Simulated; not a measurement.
A starting guess for HfSi:

```
CELL_PARAMETERS angstrom
      6.88900     0.00000     0.00000
      0.00000     3.77200     0.00000
      0.00000     0.00000     5.22300
ATOMIC_POSITIONS crystal
  Si 0.04000 0.25000 0.63000
  Si 0.46000 0.75000 0.13000
  Si 0.54000 0.25000 0.87000
  Si 0.96000 0.75000 0.37000
  Hf 0.17800 0.25000 0.12400
  Hf 0.32200 0.75000 0.62400
  Hf 0.67800 0.25000 0.37600
  Hf 0.82200 0.75000 0.87600
```

**Question.** What pressure and largest force component does the unnamed program at the PBEsol level (PAW) find here?

**Answer.** -2.5 GPa and 0.90 eV/Å.

**Question.** Cell and atoms are relaxed under the start's symmetry. What changes?

**Answer.** The volume shrinks by 1.7 % and the energy changes by -19 meV/atom; space group Pnma. Structure at the end of this first relaxation, on a coarse k-mesh:
```
CELL_PARAMETERS angstrom
      6.82961     0.00000     0.00000
      0.00000     3.74930     0.00000
      0.00000     0.00000     5.20942
ATOMIC_POSITIONS crystal
  Si 0.04381 0.25000 0.64043
  Si 0.45619 0.75000 0.14043
  Si 0.54381 0.25000 0.85957
  Si 0.95619 0.75000 0.35957
  Hf 0.17460 0.25000 0.12537
  Hf 0.32540 0.75000 0.62537
  Hf 0.67460 0.25000 0.37463
  Hf 0.82540 0.75000 0.87463
```

The workflow started from an entry of the Crystallography Open Database (COD). Whether it is the stable phase at ambient conditions was not checked. The cell was relaxed with PBEsol under the symmetry of its start; whether a distortion lowers the energy is not shown. No spin polarisation was allowed. Spin–orbit coupling is left out wherever it is not named.

Potentials: the later of the program's two PAW sets.
